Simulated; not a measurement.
**Property card for Li**

Li:
```
Li
1.0
    0.00000     2.16141     2.16141
    2.16141     0.00000     2.16141
    2.16141     2.16141     0.00000
Li
1
Direct
  0.00000   0.00000   0.00000
```

Space group Fm-3m (No. 225), fcc (Cu type); conventional cell a = 4.3228 Å, b = 4.3228 Å, c = 4.3228 Å, α = 90.00°, β = 90.00°, γ = 90.00°.

Method: the unnamed program at the PBE level (PAW). Structure relaxed to zero pressure with the same functional. Other levels are named where they apply.

**Cell and energy**

```yaml
volume_per_atom: 20.19 Å³
density: 0.57 g/cm³
```

**Electronic structure**

```yaml
electronic_character: metallic (no gap)
Density of states at the Fermi level: 0.52 states/eV per atom (mean over ±0.08 eV)
```

The first step of the workflow began from a Materials Project structure, measured or hypothetical; the Crystallography Open Database files this formula in space group No. 225, but the cells were not matched. It is not the phase usual at ambient conditions (space group No. 229). The cell was relaxed with PBE under the symmetry of its start; its stability against distortions is not shown here.

Potentials: the later of the program's two PAW sets.
